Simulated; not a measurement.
GaN in space group P4_2/mnm (No. 136; Ga on 4g, N on 4f) at seven volumes, DFT-PBEsol with PAW potentials, shape and atoms relaxed at each. One row is withheld.

```json
[
 {"V (Å³/atom)": "10.836", "P (GPa)": "?", "gap on the k-mesh (eV)": "?"},
 {"V (Å³/atom)": "11.194", "P (GPa)": "12.25", "gap on the k-mesh (eV)": "2.23"},
 {"V (Å³/atom)": "11.551", "P (GPa)": "5.65", "gap on the k-mesh (eV)": "2.06"},
 {"V (Å³/atom)": "11.908", "P (GPa)": "0.00", "gap on the k-mesh (eV)": "1.88"},
 {"V (Å³/atom)": "12.265", "P (GPa)": "-4.84", "gap on the k-mesh (eV)": "1.71"},
 {"V (Å³/atom)": "12.623", "P (GPa)": "-8.98", "gap on the k-mesh (eV)": "1.54"},
 {"V (Å³/atom)": "12.980", "P (GPa)": "-12.50", "gap on the k-mesh (eV)": "1.38"}
]
```

Q: Fit the shown pressures and predict the withheld one.

A: P = (3/2)B₀(x^(7/2) − x^(5/2))[1 + (3/4)(B′ − 4)(x − 1)] with x = (V₀/V)^(2/3). Least squares on the six rows gives V₀ = 11.908 Å³/atom, B₀ = 174 GPa, B′ = 4.23. At V = 10.836, x = 1.0649 and P = 20.05 GPa. The run itself gave 19.91 GPa.

Q: Do the same for the gap.

A: A parabola in y = ln(V/V₀) gives E_g = 1.88 + (-5.7)y + (-1)y² eV; at y = -0.0943 that is 2.41 eV. The run gave 2.41 eV.

The start of the workflow was typed in or built on a structure type; neither database checked (COD, Materials Project) lists it. It is not the phase usual at ambient conditions (wurtzite, space group No. 186). The cell was relaxed with PBEsol under the symmetry of its start; phonons on a q-mesh show no instability. Spin–orbit coupling is left out wherever it is not named.

Potentials: the earlier of the program's two PAW sets. The files were generated under PBE; for other functionals the program regenerates the frozen cores, and for LDA and PBEsol the local potential too.
